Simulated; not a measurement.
Relaxation of MnZn

Method: DFT r2SCAN, scalar-relativistic, plane waves, PAW. Run with 500 eV cutoff, 18×18×18 k-mesh, Gaussian smearing of 0.10 eV, collinear spin.

What was changed: uniaxial strain along a, with b, c and atoms relaxed: +1.5 %.

With moments and this functional the run may sit in a state above the lowest one.

Command:

```bash
dft run input.yaml --threads 1 --pin off --max-ram 2560MiB --backend cpu --events-out ev --progress --plain --runs-dir out
```

Input:

```yaml
crystal:
  lattice:
    - [3.1111316254, 0.0, 0.0]
    - [0.0, 3.053659982, 0.0]
    - [0.0, 0.0, 3.053659982]
  atoms:
    - { symbol: Mn, position: [0.0, 0.0, 0.0], spin: 4.25 }
    - { symbol: Zn, position: [0.5, 0.5, 0.5] }
basis:
  ecutwfc: 500
kpoints:
  mp_grid: { grid: [18, 18, 18] }
hamiltonian:
  xc: r2scan
scf:
  occupations: { method: gaussian, width: 0.1 }
output:
  forces: true
  stress: true
  eigenvalues: true
  populations: true
magnetization:
  spin_polarized: true
relax:
  adjacent_minimum: "off"
  f_tol: 0.008
  max_steps: 40
  cell: { stress_tol: 0.015, fix: [a, angles] }
```

F is the free energy. Steps run on the plane waves of an earlier cell, but the last one, and at times one on the way, on a freshly chosen basis, so a repeated geometry can differ a little in energy. The held parts of the cell keep their stress, so P needn't end at zero.

Steps:

```json
{"step": "1", "F − F(1) (eV)": "0.0000", "largest force component (eV/Å)": "0.000", "V (Å³/atom)": "14.505", "P (GPa)": "-0.95"}
{"step": "2", "F − F(1) (eV)": "-0.0006", "largest force component (eV/Å)": "0.000", "V (Å³/atom)": "14.425", "P (GPa)": "-0.46"}
{"step": "3", "F − F(1) (eV)": "-0.0007", "largest force component (eV/Å)": "0.000", "V (Å³/atom)": "14.388", "P (GPa)": "-0.23"}
{"step": "4", "F − F(1) (eV)": "-0.0006", "largest force component (eV/Å)": "0.000", "V (Å³/atom)": "14.388", "P (GPa)": "-0.23"}
```

Relaxed structure:

```cif
data_structure
_symmetry_space_group_name_H-M 'P 1'
_symmetry_Int_Tables_number 1
_cell_length_a 3.1111
_cell_length_b 3.0412
_cell_length_c 3.0412
_cell_angle_alpha 90.000
_cell_angle_beta 90.000
_cell_angle_gamma 90.000
_cell_volume 28.78
loop_
_atom_site_label
_atom_site_type_symbol
_atom_site_fract_x
_atom_site_fract_y
_atom_site_fract_z
_atom_site_occupancy
Mn1 Mn 0.00000 0.00000 0.00000 1
Zn1 Zn 0.50000 0.50000 0.50000 1
```

Symmetry: P4/mmm, No. 123, tetragonal system. The conventional cell has a = 3.041 Å, b = 3.041 Å, c = 3.111 Å, α = 90.00°, β = 90.00°, γ = 90.00°. Mn (site symmetry 4/mmm) is surrounded by 8 Zn at 2.65 Å and 6 Mn at 3.04 to 3.11 Å. Zn (site symmetry 4/mmm) has 8 Mn at 2.65 Å and 6 Zn at 3.04 to 3.11 Å as nearest neighbours.

The run converged. It took 2 min on 1 thread of AMD EPYC 9R45 96-Core Processor (Zen 5), with other jobs on the host, peak memory 0.99 GiB.